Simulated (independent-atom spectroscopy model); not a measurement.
Calculated for a thin film: kinematic factor at the mean atomic weight, Rutherford cross section in the laboratory frame with L'Ecuyer screening, area = atoms × cross section. Energy loss, isotope splitting and nuclear resonances are left out, resolution is ideal, and atoms about as light as the ion give no peak. Conditions: 2 MeV ⁴He ions, scattering angle 150°.

Question: Which composition gives this spectrum?

| energy (keV) | relative intensity |
| --- | --- |
| 1614 | 25.1 |
| 1811 | 100.0 |

In this model the signal per atom, relative to the largest, is 0.251 for the peak at 1614, 1.00 for the peak at 1811.

A. SmGa
B. Sm₉Ga₄
C. SmGa₆
D. SmGa₃

Answer: A. Assignments: 1614 Ga, 1811 Sm. Intensity over signal per atom gives Ga 25.1/0.251 ≈ 100, Sm 100.0/1.00 ≈ 100, in the ratio 1 : 1.
